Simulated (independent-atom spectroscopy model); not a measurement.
# Electron backscattering and penetration of Ta₆Nb₃Te₂S₃

Material: Ta₆Nb₃Te₂S₃, density 10.635 g/cm³ (from a DFT-relaxed cell). Monte Carlo simulation with 6000 electron tracks, free-atom Dirac elastic cross sections and the Joy-Luo stopping power; no straggling, secondaries or channelling.

Input settings:

```yaml
task: "sem"
elements: ["Ta", "Nb", "Te", "S"]
counts: [6, 3, 2, 3]
density: 10.635   # g/cm^3
beam_energy: [3, 7, 50]   # keV
tilt: 70   # deg
```

Beam tilt 70° from the normal.

```
beam (keV)  backscatter coefficient  mean exit energy / beam energy  depth holding 99 % of tracks (nm)  median deposition depth (nm)  radius holding 90 % of exits (nm)
         3                     0.63                            0.79                                 46                           9.4                                 28
         7                     0.65                            0.82                                160                            37                                 90
        50                     0.68                            0.86                               3600                           960                               1800
```

Run: 1.3 s of CPU time on 1 thread of Intel(R) Xeon(R) Processor @ 2.60GHz (shared host), peak memory 0.87 GiB.
